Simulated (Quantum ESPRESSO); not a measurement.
**MgH$_{2}$: field gradients at the nuclei**

```
CELL_PARAMETERS angstrom
      4.47907     0.00000     0.00000
      0.00000     5.39262     0.00000
      0.00000     0.00000     4.89550
ATOMIC_POSITIONS crystal
  Mg 0.50000 0.83153 0.75000
  Mg 0.50000 0.16847 0.25000
  Mg 0.00000 0.66847 0.25000
  Mg 0.00000 0.33153 0.75000
  H  0.72769 0.89107 0.41981
  H  0.27231 0.10893 0.58019
  H  0.77231 0.60893 0.91981
  H  0.22769 0.39107 0.08019
  H  0.22769 0.60893 0.58019
  H  0.77231 0.39107 0.41981
  H  0.27231 0.89107 0.08019
  H  0.72769 0.10893 0.91981
```
The geometry is a computed Materials Project entry, not a measured one. It is MgH2 in Pbcn; whether this form has been observed was not checked. Stability against distortions was not tested.

Computed: field gradients by PBE PAW (JTH datasets; density from pw.x of a modified build of Quantum ESPRESSO, gradients reconstructed from it by a script), 30 Ha, k-mesh 5×4×5 through Γ.

```json
[
 {"site": "Mg (atoms 1, 2, 3, 4)", "site symmetry": "2", "Vzz (a.u.)": "-0.038", "η_Q": "0.46", "∣C_Q∣ (MHz)": "1.76 (²⁵Mg)"},
 {"site": "H (atoms 5, 6, 7, 8, 9, 10, …)", "site symmetry": "1", "Vzz (a.u.)": "-0.054", "η_Q": "0.72", "∣C_Q∣ (MHz)": "0.036 (²H)"}
]
```

Quadrupole moments taken as inputs (sizes, barn, from the tables of PySCF and pymatgen): ²⁵Mg 0.199, ²H 0.00286.

Principal values are ordered |Vxx| ≤ |Vyy| ≤ |Vzz|, η = (Vxx − Vyy)/Vzz, and C_Q = eQVzz/h is given by its size. Cores are frozen. Against all-electron runs on small test molecules, this scheme's |Vzz| missed by −3 to +1 % on H. Mg had no test against all-electron runs. The structure is static (0 K, no zero-point motion).
